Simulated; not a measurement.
Sb2S5: a first pass over candidate cells

Level of theory: DFT PBE, scalar-relativistic, plane waves, PAW. Each cell gets a short relaxation within its symmetry: 420 eV, a coarse mesh through Γ, smearing of 0.15 eV, at most 16 steps to 0.08 eV/Å and 0.8 GPa. No spin polarisation. Energies are free energies per atom, good to about 0.1 eV/atom between metallic cells, end volumes are rough, and groups of ends are read at 0.1 Å.

The candidates are structure types from databases with the species swapped, cells proposed by chemical analogy and random cells on Wyckoff sites, with guessed sizes.

```csv
#,made from,sites,V start (Å³/atom)
1,proposed by analogy (P4/n),"Sb 2a, 2c; S 8g, 2c",24.2
2,random sites (P6/mmm),"Sb 2d; S 4h, 1b",29.5
3,V2O5 cell (C2/m),"Sb 4i; S 2a, 4i, 4i",30.3
4,random sites (Immm),"Sb 4e; S 4g, 4h, 2c",25.3
5,random sites (P222),"Sb 1d, 1e; S 1g, 4u",31.4
6,random sites (P-6),"Sb 1f, 1c; S 3j, 1d, 1a",26.0
7,B5W2 cell (R-3m),"Sb 6c; S 6c, 6c, 3b",20.6
8,random sites (P6/mmm),"Sb 2d; S 1b, 2e, 2c",27.0
9,random sites (P4mm),"Sb 2c; S 4e, 1b",25.3
10,Ta2O5 cell (C2),"Sb 4c; S 4c, 4c, 2b",22.0
11,proposed by analogy (R-3m),"Sb 6c; S 6c, 3a, 6c",24.2
12,Al2Te5 cell (C2/m),"Sb 4i; S 4i, 2c, 4i",30.0
13,random sites (P6/mmm),"Sb 1a, 1b; S 3f, 2e",31.0
14,random sites (Amm2),"Sb 4c; S 4d, 2b, 4c",28.0
15,proposed by analogy (C2/c),"Sb 8f; S 8f, 4e, 8f",24.2
16,random sites (Immm),"Sb 4j; S 8l, 2a",27.1
17,random sites (P6/mmm),"Sb 2e; S 4h, 1b",29.8
18,Cu5Ge2 cell (R3m),"Sb 3a, 3a; S 3a, 3a, 3a, 3a, 3a",24.0
19,random sites (P4mm),"Sb 2c; S 4e, 1a",28.4
20,Ta2O5 cell (Pmmm),"Sb 1d, 1a; S 2q, 1h, 1b, 1e",28.8
21,Ga2Te5 cell (I4/m),"Sb 4d; S 8h, 2a",27.8
22,proposed by analogy (Pmmn),"Sb 4e; S 2a, 4e, 4e",24.2
23,random sites (P3m1),"Sb 1a, 1c; S 3d, 1c, 1c",30.4
24,random sites (P-6m2),"Sb 1a, 1c; S 2i, 2h, 1f",29.3
25,random sites (Cmmm),"Sb 4e; S 4l, 4h, 2b",27.9
26,Rb2Te5 cell (C2/m),"Sb 4i; S 2a, 8j",27.8
27,random sites (P6/mmm),"Sb 2c; S 4h, 1b",28.8
```

Task: Rank the ends, and say which starts fall together.

Result: The lowest end has space group R-3m (No. 166) and 28.0 Å³/atom; only candidate 11 reaches it. The lowest start before relaxing, candidate 11, is that one. 5 other ends lie within 0.1 eV/atom of it, so the top isn't resolved yet.

```csv
#,E start (eV/atom),E end (eV/atom),end group,V end (Å³/atom),finished,same end as
11,0.13,0.00,R-3m,28.0,yes,-
12,0.56,0.01,C2/m,31.9,yes,-
26,0.70,0.04,C2/m,27.2,yes,-
15,0.53,0.04,C2/c,25.0,yes,-
10,0.54,0.05,C2,28.1,yes,-
16,0.51,0.09,Immm,30.6,yes,-
22,0.83,0.10,Pmmn,29.4,stopped early,-
7,0.95,0.13,R-3m,22.1,yes,-
1,0.33,0.17,P4/n,27.7,yes,-
21,0.49,0.17,I4/m,23.8,yes,-
3,0.32,0.20,C2/m,28.1,yes,-
14,0.76,0.24,Amm2,29.6,stopped early,-
18,0.72,0.26,R3m,23.0,stopped early,-
17,1.11,0.27,P6/mmm,27.9,yes,-
5,0.77,0.27,P222,26.1,stopped early,-
23,2.30,0.32,P3m1,30.5,yes,-
9,1.21,0.37,P4mm,26.1,yes,-
2,3.09,0.38,P6/mmm,25.7,yes,-
6,1.12,0.40,P-6,26.9,yes,-
4,6.48,0.40,Immm,25.4,yes,-
20,0.52,0.44,Pmmm,29.3,yes,-
25,0.98,0.49,Cmmm,35.8,yes,-
19,0.60,0.55,P4mm,33.4,yes,-
27,1.39,0.66,P6/mmm,24.3,yes,-
13,1.08,0.66,P6/mmm,37.4,yes,-
8,1.00,0.73,P6/mmm,22.2,yes,-
24,1.86,0.76,P-6m2,29.5,yes,-
```

Energies count from the lowest end; groups are read at 0.1 Å. Cells stopped early, at the step cap or the time limit, are upper bounds. Ends are matched loosely, so a merged end can be a slightly distorted copy, and ends listed apart can be strained forms of one structure.

No dispersion correction is applied, so the spacing and binding between layers, chains or molecules are poorly described (R-3m, C2/m at 31.9 Å³/atom, C2/m at 27.2 Å³/atom), and this can change margins and order among such cells. Spin–orbit coupling, which can matter for Sb, is left out. The runs shown took about 28 CPU minutes on Intel(R) Xeon(R) Platinum 8259CL CPU @ 2.50GHz (Skylake/Cascade Lake), a shared host. Some structure types and database cells were kept out of the candidates from the start, so a known form may be missing.
